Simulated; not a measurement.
C in space group P6_3/mmc (No. 194; C on 6h), PBEsol in a plane-wave PAW code. The conduction-band minimum lies at Γ, with 1 equivalent valley. Second derivatives d²E/dk² of the lowest band at one valley (eV·Å²), along Cartesian directions:

| direction | d²E/dk² |
|---|---|
| [100] | 55.00 |
| [010] | 55.00 |
| [001] | 6.226 |
| [110] | 55.00 |
| [101] | 30.64 |
| [011] | 30.64 |

Question: Find the principal effective masses, the density-of-states mass and the conductivity mass.

Answer: Off-diagonal terms follow from H_xy = H[110] − (H_xx + H_yy)/2, and m*/mₑ = 7.620 eV·Å² over each eigenvalue: 0.14, 0.14, 1.2. One valley's DOS mass (m₁m₂m₃)^(1/3) = 0.29, conductivity mass 3/(Σ 1/mᵢ) = 0.20 mₑ.

Question: What effective density of states Nc follows at 300 K for parabolic valleys?

Answer: Nc = 2.509e19 × 1 × (0.29)^(3/2) ≈ 3.9e18 cm⁻³.

Question: With the computed static dielectric constant 5.57 (mean of the diagonal), estimate a hydrogenic donor's binding energy and radius.

Answer: E = 13.606 eV × 0.20/5.57² ≈ 88 meV; a = 0.529 Å × ε/m* ≈ 15 Å. Semilocal masses tend to be too small where the gap is.

The start of the workflow was typed in or built on a structure type. Its sites differ from those of the usual phase in this space group: another stacking or structure type. Symmetry was held in the PBEsol relaxation; phonons on a q-mesh show no instability.

Potentials: the earlier of the program's two PAW sets. The files were generated under PBE; for other functionals the program regenerates the frozen cores, and for LDA and PBEsol the local potential too.
